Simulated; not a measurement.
**A decomposition energy, worked out: MgZrC**

All numbers below come from DFT PBE, scalar-relativistic, plane waves, PAW. Settings: cutoff 420 eV, Γ-centred meshes spaced at most about 0.3 Å⁻¹, and about 0.25 Å⁻¹ or finer for metals (2π included), Gaussian smearing. No spin polarisation.

The zero of energy is the elements' standard structures at the same level; no fitted shifts are applied.

All energies are static (0 K, no zero-point motion). The reference form of C is held partly by dispersion forces, which this level lacks.

A trial structure of MgZrC (reached from: a relaxed cell, shaken at random and relaxed again; relaxed: space group Pmn2_1 (No. 31), a = 3.406 Å, b = 5.402 Å, c = 5.335 Å) has a formation energy of -0.125 eV/atom. At its composition the lowest mixture among the elements and 6 reference phases computed alike (others may be missing) consists of these:

| phase | source | ΔE_f (eV/atom) |
| --- | --- | --- |
| Mg (solid) | element | -0.002 |
| ZrC (Fm-3m) | textbook type | -0.858 |

The lowest database cell of Mg (-0.002) lies slightly below the reference, hence the non-zero entry.

Task: Write the balanced decomposition and find its energy per atom, per formula unit and per mole of formula units.

Result: Balancing Mg, Zr and C gives MgZrC → Mg + ZrC. The left side holds 3 atoms, and the products take 1/3 (Mg) and 2/3 (ZrC) of them. The mixture therefore lies at 1/3 × (-0.002) + 2/3 × (-0.858) = -0.573 eV/atom. The reaction energy is -0.573 − (-0.125) = -0.448 eV/atom. Times 3 atoms that is -1.344 eV per MgZrC, and times 96.485 it is -130 kJ per mole of MgZrC. Decomposition is downhill, so the trial structure is unstable against this mixture.
